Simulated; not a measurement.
W₂C:
Space group P-3m1 (No. 164); a = b = 3.0492 Å, c = 4.6545 Å, α = β = 90.00°, γ = 120.00°

```
atom  site  symmetry       x       y       z
----  ----  --------  ------  ------  ------
C       1a      -3m.  0.0000  0.0000  0.0000
W       2d       3m.  0.3333  0.6667  0.2536
```

Relaxed at zero pressure with the unnamed program at the r²SCAN level (PAW).

The volume is lowered by 3 % and shape and atoms relax at that volume. What pressure results, and how do the axes share the change?

10.6 GPa; a -1.2 %, b -1.2 %, c -0.7 %; the energy rises by 12 meV/atom.

Give the new structure.


Space group P-3m1 (No. 164); a = b = 3.0130 Å, c = 4.6241 Å, α = β = 90.00°, γ = 120.00°

```json
[
 {"atom": "C", "site": "1a", "symmetry": "-3m.", "x": "0.0000", "y": "0.0000", "z": "0.0000"},
 {"atom": "W", "site": "2d", "symmetry": "3m.", "x": "0.3333", "y": "0.6667", "z": "0.2557"}
]
```

The phase is kept; no other phase was compared at this pressure.

Symmetry was held in the r²SCAN relaxation; of distortions, only those at the zone centre were tested. No spin polarisation was allowed. Spin–orbit coupling is left out wherever it is not named.

Potentials: the later of the program's two PAW sets.
